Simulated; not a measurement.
Relaxed-ion elastic tensor of HfSO in space group P2_13 (No. 198; Hf on 4a, S on 4a, O on 4a) in GPa (Voigt order), plane-wave PAW r²SCAN; density 8.21 g/cm³, 15.28 Å³ per atom.

```
 236   109   109   0.0   0.0   0.0
 109   236   109   0.0   0.0   0.0
 109   109   236   0.0   0.0   0.0
 0.0   0.0   0.0  65.9   0.0   0.0
 0.0   0.0   0.0   0.0  65.9   0.0
 0.0   0.0   0.0   0.0   0.0  65.9
```

Is the crystal mechanically stable?

Yes: the smallest eigenvalue of C is 65.9 GPa.

Work out the Voigt, Reuss and Hill averages.

K_V = 151, K_R = 151, K_H = 151; G_V = 64.9, G_R = 64.9, G_H = 64.9 GPa.

Give Young's modulus, Poisson's ratio, Pugh's ratio and the universal anisotropy index.

E = 9KG/(3K + G) = 170 GPa; ν = 0.31; K/G = 2.33 (ductile by the Pugh limit of 1.75); A_U = 5G_V/G_R + K_V/K_R − 6 = 0.00.

Estimate the sound speeds and the Debye temperature.

v_l = √((K + 4G/3)/ρ) = 5380 m/s, v_t = √(G/ρ) = 2810 m/s, mean 3150 m/s; Θ = (h/k)(3n/4πV)^(1/3) v_m = 377 K.

Give the Zener ratio and Young's modulus along [100], [110] and [111].

A = 2C44/(C11 − C12) = 1.04; 1/E = S11 − 2(S11 − S12 − S44/2)Γ with Γ = 0, 1/4, 1/3 gives 167, 171, 173 GPa.

The workflow started from a Materials Project entry (that database holds measured and hypothetical structures alike); the Crystallography Open Database copy checked does not list it. Its standing as an ambient phase is unchecked. Symmetry was held in the r²SCAN relaxation; its stability against distortions is not shown here. No spin polarisation was allowed. Spin–orbit coupling is left out wherever it is not named.

Potentials: the later of the program's two PAW sets.
